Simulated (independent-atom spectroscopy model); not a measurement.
## K₂CuF₄: ion backscattering

Material: K₂CuF₄, density 3.303 g/cm³ (from a cell in the Crystallography Open Database). Simulated ion backscattering from a thin film (Rutherford cross sections with L'Ecuyer screening, mean atomic weights, no energy loss or resonances); ideal resolution, and atoms about as light as the ion give no peak.

Input settings:

```yaml
task: "rbs"
elements: ["K", "Cu", "F"]
counts: [2, 1, 4]
density: 3.303   # g/cm^3
ion: "He"
ion_energy: 1.0   # MeV
scattering_angle: 170   # deg
```

Conditions: 1 MeV ⁴He ions, scattering angle 170°.

| energy (keV) | assignment | relative intensity | kinematic factor | cross section (b/sr) |
| --- | --- | --- | --- | --- |
| 428 | F | 35.8 | 0.4278 | 0.389 |
| 665 | K | 85.1 | 0.6651 | 1.85 |
| 779 | Cu | 100.0 | 0.7785 | 4.35 |

Question: How do the shares of the listed intensity compare with the atomic fractions?

Answer: Cu: 45.3 % of the intensity, 14.3 % of the atoms; K: 38.5 % of the intensity, 28.6 % of the atoms; F: 16.2 % of the intensity, 57.1 % of the atoms. The Rutherford cross section grows roughly as Z².
